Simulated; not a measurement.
**How much do the gradients of Sb₂Se₃ depend on the method?**

Cell: a Materials Project structure (computed, not necessarily an observed phase), atoms as given.

Space group Pnma (No. 62); a = 13.0502, b = 3.9642, c = 14.3109 Å.

| site | Wyckoff | site symmetry | x | y | z |
| --- | --- | --- | --- | --- | --- |
| Sb1 | 4c | .m. | 0.8936 | 0.2500 | 0.7371 |
| Sb5 | 4c | .m. | 0.6543 | 0.2500 | 0.6148 |
| Se9 | 4c | .m. | 0.2144 | 0.2500 | 0.4322 |
| Se10 | 4c | .m. | 0.2053 | 0.2500 | 0.7079 |
| Se15 | 4c | .m. | 0.0402 | 0.2500 | 0.1472 |

One atom of each set is listed.

First run. Level of theory: DFT, PBE, plane waves and PAW, scalar-relativistic, 420 eV cutoff, Γ-centred 3×7×2 k-points, Fermi–Dirac smearing 0.02 eV.

```csv
site,V_zz (10²¹ V/m²),η
Sb1,-20.0,0.06
Sb5,-16.56,0.17
Se9,-28.6,0.37
Se10,-43.2,0.15
Se15,-29.9,0.21
```

Second run. The same atoms and settings, except that the functional is r2SCAN and the cutoff is 500 eV.

Question: Given the first result, estimate the second.

Answer: 

| site | V_zz | η | change of V_zz |
| --- | --- | --- | --- |
| Sb1 | -21.4 | 0.06 | -1.39 |
| Sb5 | -18.29 | 0.14 | -1.73 |
| Se9 | -30.1 | 0.36 | -1.46 |
| Se10 | -44.2 | 0.16 | -1.05 |
| Se15 | -31.2 | 0.22 | -1.34 |

The largest change of V_zz is on Sb5, from -16.56 to -18.29. In per cent, |V_zz| changes by +7 to +10 on Sb, +2 to +5 on Se (all sites that start above 0.5).

Without spin–orbit coupling (the program notes it for Sb) the gradients can shift by some per cent, and by up to a factor of two, as the program warns. With these PAW files V_zz is typically within 2 to 3 % of all-electron values, but misses above 10 % occur on Sb.
For the first run: With a gap of 0.5 eV on this mesh, the gradients can still move by some per cent as the k-mesh gets denser.
For the second run: The largest force is 0.4 eV/Å, so the atoms aren't at the calculated equilibrium and relaxing them would move these values.

Of two timed runs behind this (inputs of 20 atoms), the shorter took 2.3 min of wall time and the longer 4.1 min, on 2 threads of Arm Neoverse V2. Launch command: `dft run input.yaml --threads 2 --pin off --max-ram 5120MiB --backend cpu --events-out ev --progress --plain --runs-dir out`. The hosts were shared with other jobs. The program was a development build.
